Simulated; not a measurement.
In r²SCAN in a plane-wave PAW code, Ba in the nearly bcc (W type) structure (Fmmm) relaxes to a = 5.074 Å, b = 7.151 Å, c = 7.178 Å.

Electronic character: metallic (no gap). Gap from r²SCAN with spin–orbit coupling: none (metallic).

The bulk modulus is 8.7 GPa. The elastic constants imply a Debye temperature near 106 K.

The cell lies within 0.08 Å of space group Im-3m (bcc (W type)), so the lower symmetry may be a remainder of the relaxation. The cell was relaxed with r²SCAN under the symmetry of its start. As this level gives no gap, shear constants depend on the k-mesh and smearing (Fermi–Dirac, 0.1 eV here). Axis ratios of metals converge slowly with the k-mesh, so a and c are less sure than the volume. Scalar-relativistic: spin–orbit coupling is off unless named, which matters more the heavier the elements.

Potentials: the later of the program's two PAW sets.
